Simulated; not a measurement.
CaTiO₃ (cubic perovskite)

```
CELL_PARAMETERS angstrom
      7.60875     0.00000     0.00000
      3.80438     3.80438     0.00000
      0.00000     0.00000     3.80438
ATOMIC_POSITIONS crystal
  Ca 0.00000 0.00000 0.00000
  Ca 0.50000 0.00000 0.00000
  Ti 0.00000 0.50000 0.50000
  Ti 0.50000 0.50000 0.50000
  O  0.75000 0.50000 0.50000
  O  0.25000 0.50000 0.50000
  O  0.00000 0.50000 0.00000
  O  0.50000 0.50000 0.00000
  O  0.25000 0.00000 0.50000
  O  0.75000 0.00000 0.50000
```

A phonon eigenvector at M = (0.5, 0.5, 0.0) is frozen into this cell: atom i moves by Q times the vector below, so Q is the largest atomic displacement, in Å. The cell is held. (q is in reciprocal vectors of the primitive cell; the cell shown is doubled to hold the pattern.)

| atom | x | y | z |
|---|---|---|---|
| O5 | 0.000 | 1.000 | 0.000 |
| O6 | 0.000 | -1.000 | 0.000 |
| O9 | -1.000 | 0.000 | 0.000 |
| O10 | 1.000 | 0.000 | 0.000 |

Atoms not listed stay in place.

These are LDA (plane waves to 420 eV, PAW, scalar-relativistic) values and carry that method's errors. k mesh 9×9×9 (Γ-centred), Fermi-Dirac smearing 0.05 eV. Energies are smeared free energies. CaTiO3 is run without spin polarisation. CaTiO3 was relaxed with its symmetry unable to fall. The PAW data are the program's earlier set. This is a high-temperature form of CaTiO3. The zero of ΔE is the undisplaced structure.

| Q (Å) | ΔE (meV/cell) |
|---|---|
| -0.660 | 248 |
| -0.550 | withheld |
| -0.440 | -444 |
| -0.330 | -376 |
| -0.220 | -211 |
| -0.110 | -60 |
| 0.000 | 0 |
| 0.110 | -60 |
| 0.220 | -211 |
| 0.330 | -376 |
| 0.440 | -444 |
| 0.550 | withheld |
| 0.660 | 248 |

Fit an even polynomial form (powers 2, 4, 6) to the given rows and predict ΔE at Q = -0.550.

Least squares on the 11 given rows: ΔE = (-5088)·Q² + (15610)·Q⁴ + (-6011)·Q⁶, in meV/cell with Q in Å; root-mean-square residual 0.6 meV/cell. At -0.550 the fit gives -277 meV/cell; the calculation gives -286 meV/cell, so the interpolation is off by 9 (+3.1 %). The quadratic term alone would give -1539 meV/cell: it is negative, as the undisplaced cell is unstable along this move.

(A displaced cell: forces are minus the slopes of the energy, force constants its curvatures, and phonons follow from these.)
